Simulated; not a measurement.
An input for a plane-wave PAW code:

```yaml
crystal:
  lattice:
    - [0.0, 4.0893737543, 4.0893737543]
    - [4.0893737543, 0.0, 4.0893737543]
    - [4.0893737543, 4.0893737543, 0.0]
  atoms:
    - { symbol: Ra, position: [0.75, 0.75, 0.75] }
    - { symbol: Ra, position: [0.5, 0.5, 0.5] }
    - { symbol: Au, position: [0.0, 0.0, 0.0] }
    - { symbol: Au, position: [0.25, 0.25, 0.25] }
basis:
  ecutwfc: 600
  ecutrho_ratio: 5
kpoints:
  mp_grid: { grid: [6, 6, 6] }
hamiltonian:
  xc: pbesol
scf:
  occupations: { method: gaussian, width: 0.05 }
output:
  forces: true
  stress: true
  eigenvalues: true
```

The structure was built from a prototype; whether the compound forms in it isn't claimed.

The output:

```
Pseudopotentials: kind: paw
Pseudopotential: Ra, paw, valence charge 20, recommended cutoff 540 eV (normal), Ra.paw
Pseudopotential: Au, paw, valence charge 19, recommended cutoff 420 eV (normal), Au.paw
Crystal: 4 atoms, lattice volume = 136.773 Å³
Basis set: ecut = 600 eV, 4573 PW (Γ), exchange–correlation on 108×108×108 points (8 copies of the dense FFT grid, shifted against one another)
Bands: 47, of which v1, the nominal top of the filled ones, is band 39 counted from 1 (38 counted from 0)
Symmetry: 48 space group operations
Space group: Fd-3m (ITA 227), of the structure as read, at distance tolerance 5.2e-5 Å
k-points: 16 of 216
Initial density: superposition of atomic densities (chi_scale 0.1, normalization cell, long waves kept (reshape's long-wave potential 0.00 eV rms))
Initial wavefunctions: pseudopotential atomic-orbital guess
Functional: x = pbesol(κ = 0.804, μ = 0.12346), c = pbesol(β = 0.046)
```

SCF trace (energy estimate counted from the last row):
```tsv
iteration	ΔE (eV)	density residual (eV)
1	-53.136	7.14e2
2	-1.968	1.22e1
3	-0.723	3.44e0
4	-0.040	1.54e-1
5	-0.026	9.48e-2
6	-0.007	2.67e-2
7	-9.8e-04	3.14e-3
8	-1.4e-04	1.80e-5
9	-1.0e-06	2.49e-6
10	0.000	2.28e-7
11	0.000	1.58e-8
```

```
SCF 1 converged in 11 iterations: F = -56385.505822 eV  dr2 = 1.58e-8
SCF converged after 11 iterations
Free energy (F): -56385.505822 eV
E sigma→0 (E₀):  -56385.502512 eV
Entropy (-TS):   -0.006620 eV (-1.655 meV/atom)
Fermi energy:    12.556237 eV
--- Per-component energies (eV) ---
  E_band       = -1767.676422
  E_kinetic    = 1858.713361
  E_local      = -10426.683858  (includes V_loc(G=0)·N_el)
  E_nonlocal   = 1129.550622
  E_hartree    = 4091.332236
  E_xc         = -1639.387213
  E_vxc        = -938.351460  (∫ρ·V_xc dr)
  E_paw        = -41651.503517  (= ΣΔE_a)
  E_vpaw       = -1573.578013  (= ΣTr[D̂ρ^β])
  E_aug_tail   = 0.000631  (compensation charges beyond the density's cutoff)
  E_ewald      = -9748.576852
  E_core_change = 1.055387  (= ΣΔE_core)
  E_smearing   = -0.006620  (= −TS)
--- Forces (eV/Å), atoms counted from 1 ---
  atom   1  Ra     0.00000000     0.00000000     0.00000000
  atom   2  Ra     0.00000000     0.00000000     0.00000000
  atom   3  Au     0.00000000     0.00000000     0.00000000
  atom   4  Au     0.00000000     0.00000000     0.00000000
--- Stress (GPa, compression-positive) ---
       -4.462915       0.000000       0.000000
        0.000000      -4.462915       0.000000
        0.000000       0.000000      -4.462915
  P = ⅓ Tr σ = -4.4629 GPa (-44.629 kbar)
--- Band table (eV; the first three rows and the last of 16) ---
  k-point 0: bands = ["-92.5534", "-92.5531", "-52.0422", "-52.0422", "-52.0422", "-52.0393", "-52.0393", "-52.0393", "-52.0380", "-52.0380", "-52.0368", "-52.0368", "-43.9294", "-43.9294", "-43.9294", "-43.9251", "-43.9251", "-43.9251", "-18.2814", "-17.8882", "-0.4839", "-0.4839", "-0.4839", "0.6154", "0.6154", "0.6154", "7.1002", "8.4508", "8.4508", "8.8484", "8.8484", "8.8484", "9.2331", "9.2331", "9.2331", "9.3761", "9.3761", "12.6924", "13.2825", "13.2825", "13.2825", "14.2279", "14.2279", "15.2499", "15.2499", "15.2499", "16.0247"]
  k-point 1: bands = ["-92.5534", "-92.5532", "-52.0423", "-52.0423", "-52.0421", "-52.0394", "-52.0393", "-52.0393", "-52.0380", "-52.0380", "-52.0369", "-52.0369", "-43.9295", "-43.9295", "-43.9293", "-43.9252", "-43.9250", "-43.9250", "-18.2626", "-17.9082", "-0.5270", "-0.5270", "-0.5038", "0.6182", "0.6692", "0.6692", "7.4321", "8.5375", "8.5375", "8.7588", "8.8175", "8.8175", "9.2049", "9.2109", "9.2109", "9.3753", "9.3753", "11.7787", "12.8761", "12.8761", "13.8032", "14.7441", "14.8510", "14.8510", "15.0620", "15.0620", "16.7835"]
  k-point 2: bands = ["-92.5533", "-92.5532", "-52.0423", "-52.0423", "-52.0419", "-52.0397", "-52.0393", "-52.0393", "-52.0378", "-52.0378", "-52.0370", "-52.0370", "-43.9297", "-43.9297", "-43.9291", "-43.9255", "-43.9249", "-43.9249", "-18.2165", "-17.9567", "-0.6032", "-0.6032", "-0.5603", "0.6563", "0.7673", "0.7673", "8.1412", "8.6080", "8.7356", "8.7356", "8.7575", "8.7575", "9.1866", "9.1866", "9.2762", "9.3335", "9.3335", "10.6589", "12.5189", "12.5189", "13.2607", "14.3704", "14.3704", "15.5410", "16.0894", "16.0894", "17.6393"]
  k-point 15: bands = ["-92.5533", "-92.5533", "-52.0425", "-52.0425", "-52.0408", "-52.0408", "-52.0391", "-52.0391", "-52.0374", "-52.0374", "-52.0374", "-52.0374", "-43.9300", "-43.9300", "-43.9273", "-43.9273", "-43.9245", "-43.9245", "-18.0880", "-18.0880", "-0.8008", "-0.8008", "0.0365", "0.0365", "1.0040", "1.0040", "8.4080", "8.4080", "8.6540", "8.6540", "8.9041", "8.9041", "9.0352", "9.0352", "9.4133", "9.4133", "9.8592", "9.8592", "12.8594", "12.8594", "14.0334", "14.0334", "15.0871", "15.0871", "16.0160", "16.0160", "16.4310"]
```

In short (PBEsol): pressure -4.5 GPa, gap on the mesh zero (metallic).

Total energies depend on the potentials used, so only differences within one code and one set of settings carry meaning.

Scalar-relativistic only: spin–orbit splittings of the heavy atoms' levels are missing.

Time and hardware: of two timed runs behind this (PBEsol single point; inputs of 4 atoms), the shorter needed 8.3 s of wall time and the longer 29 s, on 4 threads (processor not recorded). The program was a development build.
